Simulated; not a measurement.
**Property card for two-dimensional GeI**

GeI:
```yaml
crystal:
  lattice:
    - [4.30350, 0.00000, 0.00000]
    - [-2.15175, 3.72694, 0.00000]
    - [0.00000, 0.00000, 38.00000]
  atoms:
    - { symbol: Ge, position: [0.33333, 0.66667, 0.49097] }
    - { symbol: Ge, position: [0.66667, 0.33333, 0.50903] }
    - { symbol: I, position: [0.33333, 0.66667, 0.42356] }
    - { symbol: I, position: [0.66667, 0.33333, 0.57644] }
```
The layer is periodic in x and y and isolated along z.

Method: PBE in a plane-wave PAW code. Lattice and atoms are relaxed at this level; other levels are named.

Structure:

```json
{
 "In-plane lattice": "a = 4.303 Å",
 "distance_between_the_outermost_nuclei": "5.81 Å"
}
```

Electronic structure:

```json
{
  "electronic_character": "zero-gap semimetal without spin–orbit coupling (bands touch at Γ)",
  "work_function": "5.04 eV",
  "Gap with spin–orbit coupling": "about 0.32 eV on the mesh and path"
}
```

Phonons:

```json
{
 "highest_zone_centre_frequency": "251 cm⁻¹",
 "Dynamical stability at Γ": "no clearly imaginary mode"
}
```

Space group P-3m1 (capped honeycomb (chair)-type). The layer was typed in or built on a layer type; whether it exists free-standing was not checked. Symmetry was held in the PBE relaxation. As this level gives no gap, phonon frequencies hold no LO–TO term and depend on the k-mesh and smearing (Fermi–Dirac, 0.1 eV here). Spin–orbit coupling is left out wherever it is not named.

Potentials: the later of the program's two PAW sets.
